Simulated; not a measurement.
**Property card for two-dimensional Mo₂CH₂O₂**

Mo2CH2O2:
```yaml
crystal:
  lattice:
    - [2.99377, 0.00000, 0.00000]
    - [-1.49688, 2.59268, 0.00000]
    - [0.00000, 0.00000, 41.00000]
  atoms:
    - { symbol: H, position: [0.00000, 0.00000, 0.41114] }
    - { symbol: O, position: [0.00000, 0.00000, 0.43502] }
    - { symbol: Mo, position: [0.66667, 0.33333, 0.47014] }
    - { symbol: C, position: [0.00000, 0.00000, 0.50000] }
    - { symbol: Mo, position: [0.33333, 0.66667, 0.52986] }
    - { symbol: O, position: [0.00000, 0.00000, 0.56498] }
    - { symbol: H, position: [0.00000, 0.00000, 0.58886] }
```
Free-standing layer in the xy plane with vacuum along z and no interaction between images.

Method: PBE in a plane-wave PAW code. Lattice and atoms are relaxed at this level; other levels are named.

### Structure

```yaml
In-plane lattice: a = 2.994 Å
distance_between_the_outermost_nuclei: 7.29 Å
```

### Electronic structure

```yaml
electronic_character: metallic
work_function: 1.89 eV
Gap with spin–orbit coupling: none
```

### Phonons

```yaml
highest_zone_centre_frequency: 3479 cm⁻¹
Dynamical stability at Γ: no clearly imaginary mode
```

Space group P-3m1 (M2XT2 MXene (hcp sites)-type). The layer was typed in or built on a layer type; whether it exists free-standing was not checked. The cell was relaxed with PBE under the symmetry of its start. The run is not spin-polarised. No Hubbard U is applied. As this level gives no gap, phonon frequencies hold no LO–TO term and depend on the k-mesh and smearing (Fermi–Dirac, 0.1 eV here). Spin–orbit coupling is left out wherever it is not named.

Potentials: the later of the program's two PAW sets.
